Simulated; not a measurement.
Data:

W₃N:
```
W3N
1.0
    4.78307     0.00000     0.00000
    0.00000     4.78307     0.00000
    0.00000     0.00000     4.78307
W N
6 2
Direct
  0.25000   0.00000   0.50000
  0.75000   0.00000   0.50000
  0.00000   0.50000   0.25000
  0.00000   0.50000   0.75000
  0.50000   0.25000   0.00000
  0.50000   0.75000   0.00000
  0.00000   0.00000   0.00000
  0.50000   0.50000   0.50000
```

This is the PBEsol-relaxed structure.

All from plane-wave PAW PBEsol, unless another level is named. Predict the electronic character.

metallic (no gap).

What about the formation energy from the elements (no fitted shifts)?

1.22 eV/atom.

Predict the density of states at the Fermi level.

0.72 states/eV per atom (mean over ±0.08 eV).

Give the gap with spin–orbit coupling.

none (metallic).

Space group Pm-3n (A15 (Cr3Si type)). The start of the workflow was typed in or built on a structure type; neither database checked (COD, Materials Project) lists it. Whether it is the stable phase at ambient conditions was not checked. The cell was relaxed with PBEsol under the symmetry of its start. At this level the phase is dynamically unstable (imaginary phonons). The workflow began spin-polarised and lost its moments. Its formation energy is positive at this level, so the cell may be metastable or incomplete. The references are the lowest solids computed at this level, not always the standard phases (solids in place of the gases). Spin–orbit coupling is left out wherever it is not named.

Potentials: the earlier of the program's two PAW sets. The files were generated under PBE; for other functionals the program regenerates the frozen cores, and for LDA and PBEsol the local potential too.
